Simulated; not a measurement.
Rh:
```yaml
crystal:
  lattice:
    - [-1.52211, 1.52211, 1.52211]
    - [1.52211, -1.52211, 1.52211]
    - [1.52211, 1.52211, -1.52211]
  atoms:
    - { symbol: Rh, position: [0.00000, 0.00000, 0.00000] }
```

Relaxed with r²SCAN. Special points in fractions of this cell's reciprocal vectors: Γ (0.000, 0.000, 0.000); H (0.500, -0.500, 0.500); N (0.000, 0.000, 0.500); P (0.250, 0.250, 0.250).

**Question.** List the lowest band energies of the 5s and 4d valence bands (4s and 4p semicore left out) at these points for plane-wave PAW r²SCAN.

**Answer.** In eV from the Fermi level; two to four levels from the lowest up (degenerate sets whole); … stands for higher levels left out, some of which still lie below the Fermi level, as at Γ (-0.47 eV).

```csv
k,lowest levels,higher levels
Γ,-7.71 -2.90 -2.90 -2.90,…
H,-5.94 -5.94,…
N,-5.88 -4.45 -0.50 -0.11,…
P,-3.73 -3.73 -3.73,…
```

Space group Im-3m (bcc (W type)). The start of the workflow was typed in or built on a structure type; the Crystallography Open Database copy checked does not list it. It is not the phase usual at ambient conditions (space group No. 225). The r²SCAN relaxation kept the symmetry of its start. At this level the phase is mechanically unstable. No spin polarisation was allowed. Scalar-relativistic: spin–orbit coupling is off unless named, which matters more the heavier the elements.

Potentials: the later of the program's two PAW sets.
